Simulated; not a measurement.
A starting guess for HfSi:

```yaml
crystal:
  lattice:
    - [6.14493, 0.00000, 0.00000]
    - [-3.07246, 5.32166, 0.00000]
    - [0.00000, 0.00000, 4.95843]
  atoms:
    - { symbol: Hf, position: [0.50000, 0.00000, 0.00000] }
    - { symbol: Hf, position: [0.50000, 0.50000, 0.00000] }
    - { symbol: Hf, position: [0.00000, 0.50000, 0.00000] }
    - { symbol: Si, position: [0.00000, 0.00000, 0.00000] }
    - { symbol: Si, position: [0.33333, 0.66667, 0.50000] }
    - { symbol: Si, position: [0.66667, 0.33333, 0.50000] }
```

Problem. What pressure does DFT-PBE with PAW potentials find here?

Solution. -13.9 GPa.

Problem. Cell and atoms are relaxed under the start's symmetry. What changes?

Solution. The volume shrinks by 18.8 % and the energy changes by -352 meV/atom; space group P6/mmm. Structure at the end of this first relaxation, on a coarse k-mesh:
```yaml
crystal:
  lattice:
    - [6.12819, 0.00000, 0.00000]
    - [-3.06410, 5.30717, 0.00000]
    - [0.00000, 0.00000, 4.04873]
  atoms:
    - { symbol: Hf, position: [0.50000, 0.00000, 0.00000] }
    - { symbol: Hf, position: [0.50000, 0.50000, 0.00000] }
    - { symbol: Hf, position: [0.00000, 0.50000, 0.00000] }
    - { symbol: Si, position: [0.00000, 0.00000, 0.00000] }
    - { symbol: Si, position: [0.33333, 0.66667, 0.50000] }
    - { symbol: Si, position: [0.66667, 0.33333, 0.50000] }
```

The cell is a constructed one: a structure type filled with these elements; neither database checked (COD, Materials Project) lists it. COD files the formula under space group No. 62, so this cell is another polymorph or a model. Its standing as an ambient phase is unchecked. Symmetry was held in the PBE relaxation; its stability against distortions is not shown here. No spin polarisation was allowed. Scalar-relativistic: spin–orbit coupling is off unless named, which matters more the heavier the elements.

Potentials: the later of the program's two PAW sets.
